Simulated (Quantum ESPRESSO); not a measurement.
Field gradients of K2LiAlH6 from the PAW reconstruction of the field gradient on a scalar-relativistic PBE ground state (a modified build of Quantum ESPRESSO, JTH datasets). The input of pw.x:

```
&CONTROL
  calculation = 'scf'
  prefix = 'x'
  pseudo_dir = './pseudo'
  outdir = './out'
  tprnfor = .true.
/
&SYSTEM
  ibrav = 0
  nat = 10
  ntyp = 4
  ecutwfc = 60
  ecutrho = 240
  occupations = 'fixed'
  nbnd = 19
/
&ELECTRONS
  conv_thr = 1e-11
/
ATOMIC_SPECIES
K 39.098 K.GGA_PBE-JTH.UPF
Li 6.940 Li.GGA_PBE-JTH.UPF
Al 26.982 Al.GGA_PBE-JTH.UPF
H 1.008 H.GGA_PBE-JTH.UPF
CELL_PARAMETERS angstrom
    0.000000000000     3.860948250000     3.919153500000
    3.860948250000    -0.000000000000     3.919153500000
    3.860948250000     3.860948250000     0.000000000000
ATOMIC_POSITIONS crystal
K      0.750000000000     0.750000000000     0.750000000000
K      0.250000000000     0.250000000000     0.250000000000
Li     0.500000000000     0.500000000000     0.500000000000
Al    -0.000000000000     0.000000000000    -0.000000000000
H      0.769275139500     0.230724860500     0.230724860500
H      0.230724860500     0.769275139500     0.769275139500
H      0.230724860500     0.769275139500     0.230724860500
H      0.769275139500     0.230724860500     0.769275139500
H      0.227740157900     0.227740157900     0.772259842100
H      0.772259842100     0.772259842100     0.227740157900
K_POINTS automatic
5 5 5 0 0 0
```
The cell was made here from a computed Materials Project entry: strained by +1 % along the cube axis and by -0.5 % across it, atoms relaxed (PBE without dispersion, pw.x of Quantum ESPRESSO, symmetry kept). The parent is K2LiAlH6 in Fm-3m; whether this form has been observed was not checked. Stability against distortions was not tested.

Vzz is the sum of three terms, each taken along its main axis: the smooth valence density, the ions (nucleus and frozen core) with the augmentation charges of all other spheres, and the all-electron minus smooth density in the atom's own sphere. The split hangs on the datasets.  Cores are frozen. Against all-electron runs on small test molecules, this scheme's |Vzz| missed by −3 to +1 % on H.

```
site                   smooth valence density  ions and other spheres  own sphere  Vzz (a.u.)
---------------------  ----------------------  ----------------------  ----------  ----------
H1 (atoms 5, 6, 7, 8)                   0.009                   0.050           …           …
H2 (atoms 9, 10)                        0.017                   0.040           …           …
```

Complete the blanks.


- H1 (atoms 5, 6, 7, 8), own sphere: 0.000
- H1 (atoms 5, 6, 7, 8), Vzz (a.u.): 0.059
- H2 (atoms 9, 10), own sphere: 0.000
- H2 (atoms 9, 10), Vzz (a.u.): 0.056
